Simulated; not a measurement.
MgSe:
```
CELL_PARAMETERS angstrom
      0.00000     2.99755     2.99755
      2.99755     0.00000     2.99755
      2.99755     2.99755     0.00000
ATOMIC_POSITIONS crystal
  Se 0.75000 0.75000 0.75000
  Mg 0.00000 0.00000 0.00000
```

Relaxed with PBE. Special points in fractions of this cell's reciprocal vectors: Γ (0.000, 0.000, 0.000); X (0.500, 0.000, 0.500); U (0.625, 0.250, 0.625); K (0.375, 0.375, 0.750); L (0.500, 0.500, 0.500); W (0.500, 0.250, 0.750).

Task: List the band energies nearest the valence-band maximum at these points for PBE in a plane-wave PAW code.

Result: In eV from the valence-band maximum; about four levels below and three above (degenerate sets whole), none deeper than 8.9 eV; points with the same levels are listed once.

```json
[
 {"k": "Γ", "below": "0.00 0.00 0.00", "above": "2.54 7.07 7.07 7.07"},
 {"k": "X", "below": "-2.86 -1.07 -1.07", "above": "3.47 4.87 10.49"},
 {"k": "U", "below": "-2.57 -1.86 -0.85", "above": "4.31 6.31 8.94"},
 {"k": "L", "below": "-3.11 -0.35 -0.35", "above": "4.16 6.91 6.91"},
 {"k": "W", "below": "-2.42 -1.80 -1.34", "above": "5.19 6.99 7.46"}
]
```

Space group F-43m (zinc blende). A made-up cell: these elements were put on the sites of a structure type; the Crystallography Open Database copy checked does not list it. COD files the formula under space group No. 225, so this cell is another polymorph or a model. Whether it is the stable phase at ambient conditions was not checked. The cell was relaxed with PBE under the symmetry of its start; phonons on a q-mesh show no instability. Scalar-relativistic: spin–orbit coupling is off unless named, which matters more the heavier the elements.

Potentials: the later of the program's two PAW sets.
